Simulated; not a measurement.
Problem. HfB2 in space group P6/mmm (No. 191; Hf on 1a, B on 2d) is relaxed with DFT-PBE with PAW potentials. What lattice parameters of the conventional cell result?

Solution. a = 3.145 Å, c = 3.487 Å.

Problem. Is it a metal or does it have a gap at this level?

Solution. No gap at this level.

Symmetry was held in the PBE relaxation. The run is not spin-polarised. Scalar-relativistic: spin–orbit coupling is off unless named, which matters more the heavier the elements.

Potentials: the later of the program's two PAW sets.
